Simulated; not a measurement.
Relaxation of Al$_{2}$Zn$_{5}$GaN$_{8}$

Theory: DFT r2SCAN, scalar-relativistic, plane waves, PAW. Settings: 500 eV cutoff, 8×8×8 k-mesh, Gaussian smearing of 0.10 eV, no spin polarisation.

What was changed: 5 of 6 Ga sites taken by Zn, cell and atoms relaxed.

A cell with an odd number of electrons and no spin polarisation is a metal by construction and may be lower with spin.

Command:

```bash
dft run input.yaml --threads 2 --pin off --max-ram 5120MiB --backend cpu --events-out ev --progress --plain --runs-dir out
```

Input:

```yaml
crystal:
  lattice:
    - [-4.4924767364, 4.4924767364, 0.0]
    - [0.0, 4.4924767364, -4.4924767364]
    - [-4.4924767364, 0.0, -4.4924767364]
  atoms:
    - { symbol: Al, position: [0.0, 0.0, 0.0] }
    - { symbol: Al, position: [0.5, 0.5, 0.5] }
    - { symbol: Zn, position: [0.5, 0.0, 0.0] }
    - { symbol: Zn, position: [0.0, 0.5, 0.5] }
    - { symbol: Ga, position: [0.5, 0.5, 0.0] }
    - { symbol: Zn, position: [0.0, 0.0, 0.5] }
    - { symbol: Zn, position: [0.5, 0.0, 0.5] }
    - { symbol: Zn, position: [0.0, 0.5, 0.0] }
    - { symbol: "N", position: [0.6202832857, 0.139150143, 0.6202832857] }
    - { symbol: "N", position: [0.1202832857, 0.639150143, 0.1202832857] }
    - { symbol: "N", position: [0.6202832857, 0.6202832857, 0.6202832857] }
    - { symbol: "N", position: [0.1202832857, 0.1202832857, 0.1202832857] }
    - { symbol: "N", position: [0.139150143, 0.6202832857, 0.6202832857] }
    - { symbol: "N", position: [0.639150143, 0.1202832857, 0.1202832857] }
    - { symbol: "N", position: [0.6202832857, 0.6202832857, 0.139150143] }
    - { symbol: "N", position: [0.1202832857, 0.1202832857, 0.639150143] }
basis:
  ecutwfc: 500
kpoints:
  mp_grid: { grid: [8, 8, 8] }
hamiltonian:
  xc: r2scan
scf:
  occupations: { method: gaussian, width: 0.1 }
output:
  forces: true
  stress: true
  eigenvalues: true
relax:
  adjacent_minimum: "off"
  f_tol: 0.015
  max_steps: 60
  cell: { stress_tol: 0.15 }
```

F is the free energy. Steps run on the plane waves of an earlier cell, but the last one, and at times one on the way, on a freshly chosen basis, so a repeated geometry can differ a little in energy.

Steps:

```tsv
step	F − F(1) (eV)	largest force component (eV/Å)	V (Å³/atom)	P (GPa)
1	0.0000	0.539	11.334	0.02
2	-0.0721	0.302	11.334	0.07
3	-0.1082	0.068	11.344	0.01
4	-0.1091	0.008	11.342	0.00
5	-0.1094	0.008	11.342	0.00
```

Relaxed structure:

```xyz
16
Lattice="-4.4299 4.6237 0.0000 0.0000 4.6237 -4.4299 -4.4299 0.0000 -4.4299" Properties=species:S:1:pos:R:3 pbc="T T T"
Al    0.0000   -0.0251    0.0000
Al   -4.4299    4.6488   -4.4299
Zn   -2.2173    2.3119    0.0000
Zn   -2.2126    2.3119   -4.4299
Ga   -2.2150    4.6237   -2.2150
Zn   -2.2150    0.0000   -2.2150
Zn   -4.4299    2.3119   -2.2126
Zn    0.0000    2.3119   -2.2173
N    -5.4895    3.5222   -3.3703
N    -1.0869    3.5370   -3.3430
N    -5.5169    5.7105   -5.5169
N    -1.0596    1.1015   -1.0596
N    -3.3703    3.5222   -5.4895
N    -3.3430    3.5370   -1.0869
N    -3.3430    5.7105   -3.3430
N    -3.3703    1.1015   -3.3703
```

The structure is tetragonal, space group I-4m2 (No. 119). The conventional cell has a = 6.265 Å, b = 6.265 Å, c = 9.247 Å, α = 90.00°, β = 90.00°, γ = 90.00°. Al (site symmetry 2mm) has 4 N at 1.87 Å as nearest neighbours. Zn (site symmetry 2) is surrounded by 4 N at 1.98 to 1.99 Å. Around Ga (site symmetry -4m2) lie 4 N at 1.93 Å. Zn (site symmetry -4m2) is surrounded by 4 N at 1.97 Å. Around N (site symmetry m) lie 1 Al at 1.87 Å and 3 Zn at 1.97 to 1.98 Å. N (site symmetry m) is surrounded by 1 Al at 1.87 Å and 1 Ga at 1.93 Å and 2 Zn at 1.99 Å.

The run converged. It took 4.2 min on 2 threads of Oxide Virtual Turin-like Processor (Zen 5), with other jobs on the host, peak memory 1.4 GiB.